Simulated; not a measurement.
Clean, relaxed (110) surface of ScAl, space group Pm-3m (No. 221) (top face towards +c; atoms held fixed, by place in the list: 1, 2, 3, 4):

```
CELL_PARAMETERS angstrom
3.37910 0.00000 0.00000
0.00000 4.77877 0.00000
0.00000 0.00000 24.16815
ATOMIC_POSITIONS crystal
Sc 0.50000 0.00000 0.35170
Al 0.00000 0.50000 0.35170
Sc 0.50000 0.50000 0.45057
Al 0.00000 0.00000 0.45057
Sc 0.50000 0.00000 0.54736
Al 0.00000 0.50000 0.55385
Sc 0.50000 0.50000 0.65356
Al 0.00000 0.00000 0.64695
```

The calculation used an electronic-structure code, DFT PBE, scalar-relativistic, plane waves, PAW. Cutoff 420 eV; k points 9×6×1 on the computed 8-atom cell (Γ-centred); Gaussian smearing, width 0.10 eV; no spin polarisation. A dipole correction removes the field between periodic images along c.

E_ads counts from the clean slab and the free adsorbate (spin-polarised where it has unpaired electrons); negative means bound. With the adsorbate the cell is lengthened along c to keep the vacuum.

Q: Cu (atom) is put at the bridge (Al-Sc) at (0.25, 0.75) site, one adsorbate per 16.1 Å². What structure does it relax to?

A: E_ads = -3.15 eV. Contacts: Cu–Sc 2.57 Å, Cu–Al 2.72 Å.

```
CELL_PARAMETERS angstrom
3.37910 0.00000 0.00000
0.00000 4.77877 0.00000
0.00000 0.00000 26.16815
ATOMIC_POSITIONS crystal
Sc 0.50000 0.00000 0.32482
Al 0.00000 0.50000 0.32482
Sc 0.50000 0.50000 0.41613
Al 0.00000 0.00000 0.41613
Sc 0.50026 0.01190 0.51261
Al 0.00003 0.51290 0.50358
Sc 0.50066 0.51221 0.59325
Al 0.00079 0.01245 0.61760
Cu 0.00108 0.51314 0.66735
```

Each end is the local minimum or symmetric point that its start leads to. The slab is only 7.2 Å thick, so the energies aren't converged with thickness.

The adsorbed runs have no spin polarisation, so weakly bound open-shell ends lie too high.

Wall time of the runs, where recorded: PBE cell relaxation (2 atoms), 4.8 s on 2 threads; PBE single point, 37 s on one thread; PBE relaxation (4 runs, 8 to 9 atoms), 96 s to 36 min each on one thread. They ran on various AMD EPYC and Intel Xeon processors (where recorded). Launch command of the longest: `dft run input.yaml --threads 1 --pin off --max-ram 2560MiB --backend cpu --events-out ev --progress --plain --runs-dir out`. This isn't a like-for-like benchmark. Some hosts were shared, so the times are rough. The program was a development build.
